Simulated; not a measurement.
BaTiB2O6:
```cif
data_B6Ba3O18Ti3
_chemical_formula_sum 'Ba3 Ti3 B6 O18'
_space_group_name_H-M_alt 'R-3 :H'
_space_group_IT_number 148
_space_group_name_Hall '-R 3'
_cell_length_a 5.03857
_cell_length_b 5.03857
_cell_length_c 16.41692
_cell_angle_alpha 90.000
_cell_angle_beta 90.000
_cell_angle_gamma 120.000
loop_
_atom_site_label
_atom_site_type_symbol
_atom_site_symmetry_multiplicity
_atom_site_Wyckoff_symbol
_atom_site_fract_x
_atom_site_fract_y
_atom_site_fract_z
_atom_site_occupancy
Ba1 Ba 3 a 0.00000 0.00000 0.00000 1
Ti1 Ti 3 b 0.00000 0.00000 0.50000 1
B1 B 6 c 0.00000 0.00000 0.23390 1
O1 O 18 f 0.46704 0.02384 0.09650 1
```
(The calculation used a cell of 10 atoms; values per cell refer to that cell.)

Relaxed at zero pressure with plane-wave PAW r²SCAN.

### Question
The volume is raised by 9 % and shape and atoms relax at that volume. What pressure results, and how do the axes share the change?

### Answer
-6.4 GPa; a 0.7 %, b 0.7 %, c 7.4 %; the energy rises by 23 meV/atom.

### Question
The gap sampled on the k-mesh is 2.91 eV before. And after?

### Answer
2.81 eV.

### Question
Give the new structure.

### Answer

Space group R-3, hexagonal axes (No. 148); a = b = 5.0753 Å, c = 17.6363 Å, α = β = 90.00°, γ = 120.00°

```
atom  site  symmetry       x       y       z
----  ----  --------  ------  ------  ------
Ba      3a       -3.  0.0000  0.0000  0.0000
Ti      3b       -3.  0.0000  0.0000  0.5000
B       6c        3.  0.0000  0.0000  0.2294
O      18f         1  0.4584  0.0258  0.1007
```

The phase is kept; no other phase was compared at this pressure.

The workflow started from a Materials Project entry (that database holds measured and hypothetical structures alike); the Crystallography Open Database files this formula in space group No. 148, but the cells were not matched. Whether it is the stable phase at ambient conditions was not checked. The r²SCAN relaxation kept the symmetry of its start; whether a distortion lowers the energy is not shown. The run is not spin-polarised. Spin–orbit coupling is left out wherever it is not named.

Potentials: the later of the program's two PAW sets.
